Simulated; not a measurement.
Input file for the program:

Input:
```yaml
crystal:
  lattice:
    - [0.0, 2.673522, 2.673522]
    - [2.673522, 0.0, 2.673522]
    - [2.673522, 2.673522, 0.0]
  atoms:
    - { symbol: Se, position: [0.0, 0.0, 0.0] }
    - { symbol: Mg, position: [0.5, 0.5, 0.5] }
kpoints:
  mp_grid: { grid: [8, 8, 8] }
basis: { xc_grid: 2 }
hamiltonian:
  xc: lda
  pseudopotentials: { kind: paw }
scf:
  occupations: { method: gaussian, width: 0.05 }
relax:
  f_tol: 0.02
  max_steps: 150
  cell: {}
output: { eigenvalues: true }
```

Output (shortened):

```
Pseudopotential: Se, paw, valence charge 16
Pseudopotential: Mg, paw, valence charge 10
Functional definition: SPW92
Crystal: 2 atoms, lattice volume = 38.219 Å³
Basis set: ecut = 420 eV, 725 PW (Γ), exchange–correlation on 54×54×54 points (8 copies of the dense FFT grid, shifted against one another)
Bands: 17, of which v1, the nominal top of the filled ones, is band 13 counted from 1 (12 counted from 0)
Symmetry: 48 space group operations
Space group: Fm-3m (ITA 225), of the structure as read, at distance tolerance 3.4e-5 Å
k-points: 29 of 512
SCF iter   1: F=—  HF=-7287.447357 eV  |F-HF|=—  |Δ(HF+E_count)|=         —  Δρ=6.30e-3  dr2=5.41e-3  ethr=1.77e-3  ⟨swp⟩=5.7  Hψ=2375  notcnv=0
preconditioner: auto → none
SCF iter   2: F=—  HF=-7287.442521 eV  |F-HF|=—  |Δ(HF+E_count)|=   4.84e-3  Δρ=2.34e-3  dr2=1.04e-3  ethr=2.08e-5  ⟨swp⟩=2.0  Hψ=1186  notcnv=0
SCF iter   3: F=—  HF=-7287.442144 eV  |F-HF|=—  |Δ(HF+E_count)|=   3.76e-4  Δρ=5.83e-4  dr2=7.71e-5  ethr=4.00e-6  ⟨swp⟩=2.0  Hψ=846  notcnv=0
SCF iter   4: F=—  HF=-7287.442115 eV  |F-HF|=—  |Δ(HF+E_count)|=   2.94e-5  Δρ=1.32e-4  dr2=4.19e-6  ethr=2.96e-7  ⟨swp⟩=2.0  Hψ=841  notcnv=0
iter 5 did not close the SCF: its close was put off for the readings that it lacked (scf_convergence_deferred on its scf_iter line)
SCF iter   5: F=-7287.442114 eV  HF=-7287.442114 eV  |F-HF|=1.98e-8  |Δ(HF+E_count)|=   1.30e-6  Δρ=1.68e-5  dr2=8.37e-8  ethr=1.61e-8  ⟨swp⟩=2.0  Hψ=792  notcnv=0
SCF iter   6: F=-7287.442114 eV  HF=-7287.442114 eV  |F-HF|=1.98e-10  |Δ(HF+E_count)|=   2.98e-9  Δρ=3.44e-6  dr2=3.30e-9  ethr=3.22e-10  ⟨swp⟩=3.0  Hψ=1636  notcnv=0
SCF 1 converged in 6 iterations: F = -7287.442114 eV  dr2 = 3.30e-9
relax step   1: F+E_penalty+E_count = -7287.44211367 eV  Δ(F+E_penalty+E_count) = +0.000e0 eV  max|allowed force component| = 0.0 eV/Å  Δτ_max = 0.0000 Å  P = +1.804 GPa  Ω = 38.219 Å³  (6 SCF iters, dr2 threshold 1.00e-7 eV, accepted)
Crystal: 2 atoms, lattice volume = 39.272 Å³
Basis set: ecut = 420 eV, 749 PW (Γ), exchange–correlation on 54×54×54 points (8 copies of the dense FFT grid, shifted against one another)
iter 1 solved again at ethr=1.50e-6 eV; its pass at ethr=3.10e-3 eV (dr2=3.89e-4 eV) is discarded
SCF iter   1: F=—  HF=-7287.447409 eV  |F-HF|=—  |Δ(HF+E_count)|=         —  Δρ=8.98e-4  dr2=3.76e-4  ethr=1.50e-6  ⟨swp⟩=2.0  Hψ=2977  notcnv=0
preconditioner: auto → none
SCF iter   2: F=—  HF=-7287.447236 eV  |F-HF|=—  |Δ(HF+E_count)|=   1.73e-4  Δρ=4.43e-4  dr2=6.45e-5  ethr=1.45e-6  ⟨swp⟩=2.0  Hψ=655  notcnv=0
SCF iter   3: F=—  HF=-7287.447215 eV  |F-HF|=—  |Δ(HF+E_count)|=   2.05e-5  Δρ=9.42e-5  dr2=2.74e-6  ethr=2.48e-7  ⟨swp⟩=2.3  Hψ=650  notcnv=0
SCF iter   4: F=-7287.447214 eV  HF=-7287.447214 eV  |F-HF|=2.03e-7  |Δ(HF+E_count)|=   9.07e-7  Δρ=1.63e-5  dr2=1.31e-7  ethr=7.69e-10  ⟨swp⟩=3.9  Hψ=2586  notcnv=0
SCF 2 converged in 4 iterations: F = -7287.447214 eV  dr2 = 1.31e-7
relax step   2: F+E_penalty+E_count = -7287.44721401 eV  Δ(F+E_penalty+E_count) = -5.100e-3 eV  max|allowed force component| = 0.0 eV/Å  Δτ_max = 0.0000 Å  P = -0.161 GPa  Ω = 39.272 Å³  energy of the carried Pulay correction = -1.447e-4 eV  (4 SCF iters, dr2 …
Crystal: 2 atoms, lattice volume = 39.183 Å³
iter 1 solved again at ethr=1.04e-8 eV; its pass at ethr=3.10e-3 eV (dr2=2.72e-6 eV) is discarded
SCF iter   1: F=—  HF=-7287.447274 eV  |F-HF|=—  |Δ(HF+E_count)|=         —  Δρ=7.30e-5  dr2=2.85e-6  ethr=1.04e-8  ⟨swp⟩=2.0  Hψ=2874  notcnv=0
preconditioner: auto → none
SCF iter   2: F=—  HF=-7287.447273 eV  |F-HF|=—  |Δ(HF+E_count)|=   1.41e-6  Δρ=3.30e-5  dr2=3.83e-7  ethr=1.04e-8  ⟨swp⟩=2.0  Hψ=696  notcnv=0
SCF iter   3: F=-7287.447273 eV  HF=-7287.447273 eV  |F-HF|=2.34e-8  |Δ(HF+E_count)|=   1.37e-7  Δρ=1.08e-5  dr2=3.53e-8  ethr=2.50e-10  ⟨swp⟩=4.1  Hψ=1718  notcnv=0
SCF 3 converged in 3 iterations: F = -7287.447273 eV  dr2 = 3.53e-8
relax step   3: F+E_penalty+E_count = -7287.44727276 eV  Δ(F+E_penalty+E_count) = -5.875e-5 eV  max|allowed force component| = 0.0 eV/Å  Δτ_max = 0.0000 Å  P = -0.007 GPa  Ω = 39.183 Å³  energy of the carried Pulay correction = -1.327e-4 eV  (3 SCF iters, dr2 …
Crystal: 2 atoms, lattice volume = 39.183 Å³
iter 1 solved again at ethr=2.01e-7 eV; its pass at ethr=3.10e-3 eV (dr2=5.23e-5 eV) is discarded
SCF iter   1: F=—  HF=-7287.447276 eV  |F-HF|=—  |Δ(HF+E_count)|=         —  Δρ=5.91e-4  dr2=2.86e-6  ethr=2.01e-7  ⟨swp⟩=3.0  Hψ=3540  notcnv=0
preconditioner: auto → none
SCF iter   2: F=—  HF=-7287.447363 eV  |F-HF|=—  |Δ(HF+E_count)|=   8.73e-5  Δρ=2.96e-4  dr2=7.15e-7  ethr=1.10e-8  ⟨swp⟩=1.0  Hψ=493  notcnv=0
SCF iter   3: F=—  HF=-7287.447393 eV  |F-HF|=—  |Δ(HF+E_count)|=   2.97e-5  Δρ=1.16e-5  dr2=1.07e-8  ethr=2.75e-9  ⟨swp⟩=1.0  Hψ=493  notcnv=0
SCF iter   4: F=—  HF=-7287.447393 eV  |F-HF|=—  |Δ(HF+E_count)|=   2.93e-8  Δρ=6.96e-7  dr2=7.36e-11  ethr=4.12e-11  ⟨swp⟩=2.0  Hψ=841  notcnv=0
SCF iter   5: F=-7287.447393 eV  HF=-7287.447393 eV  |F-HF|=9.09e-13  |Δ(HF+E_count)|=  6.82e-11  Δρ=8.56e-8  dr2=1.35e-12  ethr=1.00e-12  ⟨swp⟩=5.7  Hψ=2129  notcnv=0
SCF 4 converged in 5 iterations: F = -7287.447393 eV  dr2 = 1.35e-12
relax step   4: F+E_penalty+E_count = -7287.44739323 eV  Δ(F+E_penalty+E_count) = -1.205e-4 eV  max|allowed force component| = 0.0 eV/Å  Δτ_max = 0.0000 Å  P = -0.006 GPa  Ω = 39.183 Å³  stress off target by 6.45e-3 GPa  SCF on the basis re-selected at this …
basis re-selected at this cell: Δ(F+E_penalty+E_count) = -1.205e-4 eV, ΔP = +0.000 GPa vs the last step
the relaxation is at rest under the 48 symmetry operations that the run kept from its start: a minimum is not shown …
SCF converged after 5 iterations
Stability not checked: this state was not tested for a lower state beside it, because too few of the mixer's solves of this state at the end of the SCF gave a …
Free energy (F): -7287.447393 eV
Harris-Foulkes:  -7287.447393 eV  (|F-HF|=9.09e-13)
Internal energy: -7287.447393 eV  (E = F + TS)
E sigma→0 (E₀):  -7287.447393 eV
Fermi energy:    8.796497 eV
--- Per-component energies (eV) ---
  E_band       = -697.156679
  E_kinetic    = 198.684627
  E_local      = -3784.978247  (includes V_loc(G=0)·N_el)
  E_nonlocal   = -494.177017
  E_hartree    = 1668.107707
  E_xc         = -134.429696
  E_vxc        = -138.588889  (∫ρ·V_xc dr)
  E_paw        = -2097.747115  (= ΣΔE_a)
  E_vpaw       = 185.688023  (= ΣTr[D̂ρ^β])
  E_aug_tail   = -0.000624  (compensation charges beyond the density's cutoff)
  E_ewald      = -2645.274870
  E_core_change = 2.367842  (= ΣΔE_core)
  E_smearing   =  0.000000  (= −TS)
  E_closure    = 0.000000  (closes the sum)
  Σ components = -7287.447393   (vs F -7287.447393, Δ=0.00e0)
  [band-id]    e_kinetic+e_local+e_nonlocal+2·e_hartree+e_vxc+e_vpaw+e_augmentation_tail = -697.156714   (vs E_band -697.156679, Δ=-3.50e-5)
--- Forces (eV/Å), atoms counted from 1 ---
  atom   1  Se     0.00000000     0.00000000     0.00000000
  atom   2  Mg     0.00000000     0.00000000     0.00000000
  max |Σ_I F_I| component: 0.0 eV/Å
--- Stress (GPa, compression-positive) ---
       -0.006451       0.000000       0.000000
        0.000000      -0.006451       0.000000
        0.000000       0.000000      -0.006451
  P = ⅓ Tr σ = -0.0065 GPa (-0.065 kbar)
--- Band table (eV; the first three rows and the last of 29) ---
  k-point 0: bands = ["-66.6267", "-38.4883", "-38.4883", "-38.4812", "-38.4812", "-38.4812", "-34.0526", "-34.0526", "-34.0526", "-5.2430", "7.9386", "7.9386", "7.9386", "10.5385", "15.3090", "15.3090", "15.3090"]
  k-point 1: bands = ["-66.6266", "-38.4884", "-38.4884", "-38.4812", "-38.4812", "-38.4812", "-34.0532", "-34.0526", "-34.0526", "-5.1022", "6.6653", "7.8307", "7.8307", "11.5230", "15.0038", "15.5484", "15.5484"]
  k-point 2: bands = ["-66.6266", "-38.4885", "-38.4885", "-38.4811", "-38.4810", "-38.4810", "-34.0547", "-34.0526", "-34.0526", "-4.7235", "4.7977", "7.5982", "7.5982", "12.0276", "14.9878", "14.9878", "15.7777"]
  k-point 28: bands = ["-66.6264", "-38.4884", "-38.4883", "-38.4809", "-38.4809", "-38.4804", "-34.0553", "-34.0553", "-34.0540", "-3.6675", "4.4608", "4.4608", "5.2569", "12.4958", "14.9118", "15.5056", "15.5056"]
--- Relaxed structure (3 steps of the walk, 3 accepted, 1 SCFs on fresh bases) ---
  F+E_penalty+E_count = -7287.44739323 eV   max|allowed force component| = 0.0 eV/Å   (the final SCF, on the basis selected at the relaxed cell)
  cell:  # Å, volume = 39.1830 Å³
    - [0.0, 2.695809054852445, 2.695809054852445]
    - [2.695809054852445, 0.0, 2.695809054852445]
    - [2.695809054852445, 2.695809054852445, 0.0]
  atoms:
    - { symbol: Se, position: [0.0, 0.0, 0.0] }
    - { symbol: Mg, position: [0.49999999999999994, 0.49999999999999994, 0.49999999999999994] }
```

Cost: roughly 4 core-seconds on shared cores.

Symmetry was held in the LDA relaxation. Scalar-relativistic: spin–orbit coupling is off unless named, which matters more the heavier the elements.

Potentials: the later of the program's two PAW sets.

The program is a plane-wave DFT code.
